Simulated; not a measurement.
According to PBE in a plane-wave PAW code, TiSnSe in the tetragonal phase (P4/nmm; Ti on 2c, Sn on 2a, Se on 2c) relaxes to a = 3.923 Å, c = 8.031 Å. Its formation energy from the elements is -0.49 eV/atom, with no fitted shifts.

Electronic character: metallic (no gap). The magnetic state found is non-magnetic (starting moments vanished).

An equation-of-state fit gives a bulk modulus of 87.1 GPa.

The start of the workflow was typed in or built on a structure type; neither database checked (COD, Materials Project) lists it. Its standing as an ambient phase is unchecked. Symmetry was held in the PBE relaxation; whether a distortion lowers the energy is not shown. The workflow began spin-polarised and lost its moments. The references are the lowest solids computed at this level, not always the standard phases. Spin–orbit coupling is left out wherever it is not named.

Potentials: the earlier of the program's two PAW sets.
